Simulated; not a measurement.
Input file for the program:

Input:
```yaml
crystal:
  lattice:
    - [-4.1587545217, 4.1587545217, 4.1587545217]
    - [4.1587545217, -4.1587545217, 4.1587545217]
    - [4.1587545217, 4.1587545217, -4.1587545217]
  atoms:
    - { symbol: K, position: [0.0206662415, 0.5, 0.0] }
    - { symbol: K, position: [0.0, 0.0206662415, 0.5] }
    - { symbol: K, position: [0.4793337585, 0.4793337585, 0.4793337585] }
    - { symbol: K, position: [0.5, 0.0, 0.0206662415] }
    - { symbol: Sn, position: [0.0059832361, 0.0059832361, 0.0059832361] }
    - { symbol: Sn, position: [0.5, 0.0, 0.4940167639] }
    - { symbol: Sn, position: [0.4940167639, 0.5, 0.0] }
    - { symbol: Sn, position: [0.0, 0.4940167639, 0.5] }
    - { symbol: O, position: [0.9775624336, 0.25, 0.2275624336] }
    - { symbol: O, position: [0.5224375664, 0.75, 0.2724375664] }
    - { symbol: O, position: [0.2275624336, 0.9775624336, 0.25] }
    - { symbol: O, position: [0.2724375664, 0.5224375664, 0.75] }
    - { symbol: O, position: [0.25, 0.2275624336, 0.9775624336] }
    - { symbol: O, position: [0.75, 0.2724375664, 0.5224375664] }
kpoints:
  mp_grid: { grid: [5, 5, 5] }
basis: { xc_grid: 2 }
hamiltonian:
  xc: pbesol
  pseudopotentials: { kind: paw }
scf:
  occupations: { method: gaussian, width: 0.01 }
relax:
  f_tol: 0.002
  max_steps: 60
  cell: { stress_tol: 0.008 }
output: { eigenvalues: true }
```

Output (shortened):

```
Pseudopotential: K, paw, valence charge 9
Pseudopotential: Sn, paw, valence charge 14
Pseudopotential: O, paw, valence charge 6
Functional definition: PBEsol
Crystal: 14 atoms, lattice volume = 287.707 Å³
Basis set: ecut = 420 eV, 5481 PW (Γ), exchange–correlation on 100×100×100 points (8 copies of the dense FFT grid, shifted against one another)
Bands: 78, of which v1, the nominal top of the filled ones, is band 64 counted from 1 (63 counted from 0)
Symmetry: 12 space group operations
Space group: I213 (ITA 199), of the structure as read, at distance tolerance 6.6e-5 Å
k-points: 11 of 125 (time reversal used)
SCF 1 converged in 7 iterations: F = -33233.605584 eV  dr2 = 6.18e-8
relax step   1: F+E_penalty+E_count = -33233.60558383 eV  Δ(F+E_penalty+E_count) = +0.000e0 eV  max|allowed force component| = 8.001e-3 eV/Å  Δτ_max = 0.0000 Å  P = -0.053 GPa  Ω = 287.707 Å³  (7 SCF iters, dr2 threshold 1.00e-7 eV, accepted)
Crystal: 14 atoms, lattice volume = 286.983 Å³
SCF 2 converged in 6 iterations: F = -33233.607195 eV  dr2 = 3.04e-9
relax step   2: F+E_penalty+E_count = -33233.60719529 eV  Δ(F+E_penalty+E_count) = -1.611e-3 eV  max|allowed force component| = 2.845e-3 eV/Å  Δτ_max = 0.0034 Å  P = +0.025 GPa  Ω = 286.983 Å³  energy of the carried Pulay correction = +1.470e-3 eV  (6 SCF …
Crystal: 14 atoms, lattice volume = 287.167 Å³
SCF 3 converged in 6 iterations: F = -33233.606837 eV  dr2 = 2.93e-10
relax step   3: F+E_penalty+E_count = -33233.60683712 eV  Δ(F+E_penalty+E_count) = +3.582e-4 eV  max|allowed force component| = 2.775e-3 eV/Å  Δτ_max = 0.0008 Å  P = +0.010 GPa  Ω = 287.167 Å³  energy of the carried Pulay correction = +1.096e-3 eV  (6 SCF …
Crystal: 14 atoms, lattice volume = 287.192 Å³
SCF 4 converged in 6 iterations: F = -33233.606788 eV  dr2 = 3.45e-10
relax step   4: F+E_penalty+E_count = -33233.60678771 eV  Δ(F+E_penalty+E_count) = +4.941e-5 eV  max|allowed force component| = 1.450e-3 eV/Å  Δτ_max = 0.0018 Å  P = -0.006 GPa  Ω = 287.192 Å³  energy of the carried Pulay correction = +1.046e-3 eV  (6 SCF …
Crystal: 14 atoms, lattice volume = 287.192 Å³
SCF 5 converged in 6 iterations: F = -33233.605123 eV  dr2 = 4.30e-13
relax step   5: F+E_penalty+E_count = -33233.60512342 eV  Δ(F+E_penalty+E_count) = +1.664e-3 eV  max|allowed force component| = 1.511e-3 eV/Å  Δτ_max = 0.0000 Å  P = -0.012 GPa  Ω = 287.192 Å³  stress off target by 1.25e-2 GPa  SCF on the basis re-selected at …
Crystal: 14 atoms, lattice volume = 287.104 Å³
SCF 6 converged in 6 iterations: F = -33233.605312 eV  dr2 = 1.11e-10
relax step   6: F+E_penalty+E_count = -33233.60531160 eV  Δ(F+E_penalty+E_count) = -1.882e-4 eV  max|allowed force component| = 3.926e-4 eV/Å  Δτ_max = 0.0010 Å  P = +0.001 GPa  Ω = 287.104 Å³  energy of the carried Pulay correction = +1.809e-4 eV  (6 SCF …
Crystal: 14 atoms, lattice volume = 287.104 Å³
SCF 7 converged in 5 iterations: F = -33233.605312 eV  dr2 = 2.68e-12
relax step   7: F+E_penalty+E_count = -33233.60531160 eV  Δ(F+E_penalty+E_count) = -2.183e-11 eV  max|allowed force component| = 3.941e-4 eV/Å  Δτ_max = 0.0000 Å  P = +0.001 GPa  Ω = 287.104 Å³  stress off target by 7.67e-4 GPa  SCF on the basis re-selected …
SCF converged after 5 iterations
Stability not checked: this state was not tested for a lower state beside it, because too few of the mixer's solves of this state at the end of the SCF gave a …
Free energy (F): -33233.605312 eV
Harris-Foulkes:  -33233.605312 eV  (|F-HF|=0.00e0)
Internal energy: -33233.605312 eV  (E = F + TS)
E sigma→0 (E₀):  -33233.605312 eV
Fermi energy:    7.571585 eV
--- Per-component energies (eV) ---
  E_band       = -890.801476
  E_kinetic    = 2814.107920
  E_local      = -9315.911709  (includes V_loc(G=0)·N_el)
  E_nonlocal   = 224.959527
  E_hartree    = 4374.567745
  E_xc         = -2488.322585
  E_vxc        = -1604.044621  (∫ρ·V_xc dr)
  E_paw        = -20227.217556  (= ΣΔE_a)
  E_vpaw       = -1759.062360  (= ΣTr[D̂ρ^β])
  E_aug_tail   = 0.014390  (compensation charges beyond the density's cutoff)
  E_ewald      = -8617.585670
  E_core_change = 1.782627  (= ΣΔE_core)
  E_smearing   =  0.000000  (= −TS)
  E_closure    = 0.000000  (closes the sum)
  Σ components = -33233.605312   (vs F -33233.605312, Δ=0.00e0)
--- Forces (eV/Å), atoms counted from 1 ---
  atom   1  K     -0.00004634     0.00004634     0.00004634
  atom   2  K      0.00004634    -0.00004634     0.00004634
  atom   3  K     -0.00004634    -0.00004634    -0.00004634
  atom   4  K      0.00004634     0.00004634    -0.00004634
  atom   5  Sn    -0.00039408    -0.00039408    -0.00039408
  atom   6  Sn     0.00039408     0.00039408    -0.00039408
  atom   7  Sn    -0.00039408     0.00039408     0.00039408
  atom   8  Sn     0.00039408    -0.00039408     0.00039408
  atom   9  O      0.00000000    -0.00015436     0.00000000
  atom  10  O      0.00000000     0.00015436     0.00000000
  atom  11  O      0.00000000     0.00000000    -0.00015436
  atom  12  O      0.00000000     0.00000000     0.00015436
  atom  13  O     -0.00015436     0.00000000     0.00000000
  atom  14  O      0.00015436     0.00000000     0.00000000
  max |Σ_I F_I| component: 1.02e-17 eV/Å
--- Stress (GPa, compression-positive) ---
        0.000767       0.000000       0.000000
        0.000000       0.000767       0.000000
        0.000000       0.000000       0.000767
  P = ⅓ Tr σ = 0.0008 GPa (0.008 kbar)
--- Band table (eV; the first three rows and the last of 11) ---
  k-point 0: bands = ["-22.8013", "-22.7795", "-22.7795", "-22.7795", "-14.5499", "-14.5499", "-14.4488", "-14.4488", "-14.4488", "-14.1819", "-14.1819", "-14.1819", "-14.0639", "-14.0639", "-14.0639", "-14.0594", "-14.0594", "-14.0477", "-14.0477", …
  k-point 1: bands = ["-22.7993", "-22.7821", "-22.7801", "-22.7781", "-14.5485", "-14.5471", "-14.4857", "-14.4483", "-14.3974", "-14.1990", "-14.1843", "-14.1835", "-14.0653", "-14.0638", "-14.0622", "-14.0600", "-14.0588", "-14.0495", "-14.0493", …
  k-point 2: bands = ["-22.7945", "-22.7867", "-22.7808", "-22.7774", "-14.5456", "-14.5428", "-14.5050", "-14.4474", "-14.3432", "-14.2384", "-14.1884", "-14.1862", "-14.0662", "-14.0632", "-14.0614", "-14.0607", "-14.0569", "-14.0529", "-14.0505", …
  k-point 10: bands = ["-22.7914", "-22.7887", "-22.7878", "-22.7710", "-14.5471", "-14.5459", "-14.5414", "-14.3711", "-14.3380", "-14.2926", "-14.1842", "-14.1821", "-14.0683", "-14.0680", "-14.0673", "-14.0540", "-14.0532", "-14.0515", "-14.0507", …
--- Relaxed structure (5 steps of the walk, 5 accepted, 2 SCFs on fresh bases) ---
  F+E_penalty+E_count = -33233.60531160 eV   max|allowed force component| = 3.941e-4 eV/Å   (the final SCF, on the basis selected at the relaxed cell)
  cell:  # Å, volume = 287.1036 Å³
    - [-4.155846889087407, 4.155846889087407, 4.155846889087407]
    - [4.155846889087407, -4.155846889087407, 4.155846889087407]
    - [4.155846889087407, 4.155846889087407, -4.155846889087407]
  atoms:
    - { symbol: K, position: [0.02056850502821414, 0.5, 0.0] }
    - { symbol: K, position: [0.0, 0.02056850502821414, 0.5] }
    - { symbol: K, position: [0.4794314949717859, 0.4794314949717859, 0.4794314949717859] }
    - { symbol: K, position: [0.5, 0.0, 0.02056850502821414] }
    - { symbol: Sn, position: [0.005730578143213459, 0.005730578143213459, 0.005730578143213459] }
    - { symbol: Sn, position: [0.49999999999999983, 0.0, 0.4942694218567863] }
    - { symbol: Sn, position: [0.4942694218567863, 0.49999999999999983, 0.0] }
    - { symbol: Sn, position: [0.0, 0.4942694218567863, 0.49999999999999983] }
    - { symbol: O, position: [0.9770495865044464, 0.25000000000000006, 0.2270495865044465] }
    - { symbol: O, position: [0.5229504134955534, 0.7499999999999998, 0.2729504134955535] }
    - { symbol: O, position: [0.2270495865044465, 0.9770495865044464, 0.25000000000000006] }
    - { symbol: O, position: [0.2729504134955535, 0.5229504134955535, 0.75] }
    - { symbol: O, position: [0.25, 0.22704958650444645, 0.9770495865044464] }
    - { symbol: O, position: [0.75, 0.27295041349555355, 0.5229504134955535] }
```

Cost: about 3 core-minutes (a rough figure) on shared cores.

Space group I2_13. The first step of the workflow began from a Materials Project structure, measured or hypothetical; the Crystallography Open Database copy checked does not list it. COD files the formula under space group No. 166. Whether it is the stable phase at ambient conditions was not checked. The PBEsol relaxation kept the symmetry of its start; whether a distortion lowers the energy is not shown. Scalar-relativistic: spin–orbit coupling is off unless named, which matters more the heavier the elements.

Potentials: the later of the program's two PAW sets.

The program is a plane-wave DFT code.
